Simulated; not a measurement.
## Two-dimensional MoAs$_{4}$Si$_{2}$, first-principles data

MoAs$_{4}$Si$_{2}$:
```xyz
7
Lattice="3.5871 0.0000 0.0000 -1.7935 3.1065 0.0000 0.0000 0.0000 46.0000" Properties=species:S:1:pos:R:3 pbc="T T F"
As     0.0000     2.0710    18.0996
Si     1.7935     1.0355    19.1898
As     1.7935     1.0355    21.5154
Mo     0.0000     0.0000    23.0000
As     1.7935     1.0355    24.4846
Si     1.7935     1.0355    26.8102
As     0.0000     2.0710    27.9004
```
The layer is periodic in x and y and isolated along z.

Method: r²SCAN+D4 (plane waves, PAW). Lattice and atoms are relaxed at this level; other levels are named.

**Structure**

```yaml
In-plane lattice: a = 3.587 Å
distance_between_the_outermost_nuclei: 9.80 Å
```

**Electronic structure**

```yaml
band_gap: 0.68 eV (direct)
valence_band_maximum: at K
conduction_band_minimum: at K
Ionisation potential (Kohn–Sham): 5.02 eV
Electron affinity (Kohn–Sham): 4.34 eV
Electron effective mass, in the valley at K: 0.44 mₑ
Hole effective mass, in the valley at K: 0.39 mₑ
Electron effective mass with spin–orbit coupling, in the valley at K: 0.36 mₑ
Hole effective mass with spin–orbit coupling, in the valley at K: 0.33 mₑ
Gap with spin–orbit coupling: 0.58 eV
HSE06 gap on the r²SCAN+D4 cell: 0.87 eV
HSE06 ionisation potential: 5.13 eV
```

Space group P-6m2 (MA2Z4 (prismatic core, outer Z over the empty site)-type). The layer was typed in or built on a layer type; whether it exists free-standing was not checked. The r²SCAN+D4 relaxation kept the symmetry of its start; whether a distortion lowers the energy is not shown. The run is not spin-polarised. Spin–orbit coupling is left out wherever it is not named.

Potentials: the later of the program's two PAW sets.
